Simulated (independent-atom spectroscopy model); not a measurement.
# Electron backscattering and penetration of Ba₆Nd₂YMo₃O₁₈

Material: Ba₆Nd₂YMo₃O₁₈, density 6.176 g/cm³ (from a DFT-relaxed cell). Monte Carlo simulation with 6000 electron tracks, free-atom Dirac elastic cross sections and the Joy-Luo stopping power; no straggling, secondaries or channelling.

Beam tilt 0° from the normal.

```
beam (keV)  backscatter coefficient  mean exit energy / beam energy  depth holding 99 % of tracks (nm)  median deposition depth (nm)  radius holding 90 % of exits (nm)
         2                     0.33                            0.70                                 46                            14                                 21
        20                     0.36                            0.73                               1500                           460                                820
        25                     0.36                            0.72                               2200                           660                               1200
```

Run: 2.0 s of CPU time on 1 thread of Intel(R) Xeon(R) Processor @ 2.60GHz (shared host), peak memory 0.87 GiB.
